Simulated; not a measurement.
A starting guess for TiSi:

```xyz
2
Lattice="0.0000 2.7462 2.7462 2.7462 0.0000 2.7462 2.7462 2.7462 0.0000" Properties=species:S:1:pos:R:3 pbc="T T T"
Si     0.0000     0.0000     0.0000
Ti     2.7462     2.7462     2.7462
```

Task: What pressure does DFT-PBE with PAW potentials find here?

Result: -16.6 GPa.

Task: Cell and atoms are relaxed under the start's symmetry. What changes?

Result: The volume shrinks by 20.3 % and the energy changes by -263 meV/atom; space group Fm-3m. Structure at the end of this first relaxation, on a coarse k-mesh:
```xyz
2
Lattice="0.0000 2.5459 2.5459 2.5459 0.0000 2.5459 2.5459 2.5459 0.0000" Properties=species:S:1:pos:R:3 pbc="T T T"
Si     0.0000     0.0000     0.0000
Ti     2.5459     2.5459     2.5459
```

The cell is a constructed one: a structure type filled with these elements; neither database checked (COD, Materials Project) lists it. COD files the formula under space group No. 25, so this cell is another polymorph or a model. Its standing as an ambient phase is unchecked. The cell was relaxed with PBE under the symmetry of its start; its stability against distortions is not shown here. No spin polarisation was allowed.

Potentials: the later of the program's two PAW sets.
